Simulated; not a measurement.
A starting guess for Hf$_{2}$C:

```xyz
6
Lattice="4.5358 0.0000 0.0000 0.0000 4.5358 0.0000 0.0000 0.0000 6.9209" Properties=species:S:1:pos:R:3 pbc="T T T"
Hf     0.0000     0.0000     0.0000
Hf     2.2679     2.2679     0.0000
Hf     2.2679     0.0000     1.8687
Hf     0.0000     2.2679     5.0523
C      2.2679     0.0000     4.8447
C      0.0000     2.2679     2.0763
```

What pressure and largest force component does r²SCAN (plane waves, PAW) find here?

-15.6 GPa and 4.94 eV/Å.

Cell and atoms are relaxed under the start's symmetry. What changes?

The volume shrinks by 37.4 % and the energy changes by -1828 meV/atom; space group P4/nmm. Structure at the end of this first relaxation, on a coarse k-mesh:
```xyz
6
Lattice="3.5950 0.0000 0.0000 0.0000 3.5950 0.0000 0.0000 0.0000 6.8945" Properties=species:S:1:pos:R:3 pbc="T T T"
Hf     0.0000     0.0000     0.0000
Hf     1.7975     1.7975     0.0000
Hf     1.7975     0.0000     2.5501
Hf     0.0000     1.7975     4.3444
C      1.7975     0.0000     5.0089
C      0.0000     1.7975     1.8855
```

A made-up cell: these elements were put on the sites of a structure type; neither database checked (COD, Materials Project) lists it. Whether it is the stable phase at ambient conditions was not checked. The r²SCAN relaxation kept the symmetry of its start; its stability against distortions is not shown here. No spin polarisation was allowed. Spin–orbit coupling is left out wherever it is not named.

Potentials: the later of the program's two PAW sets.
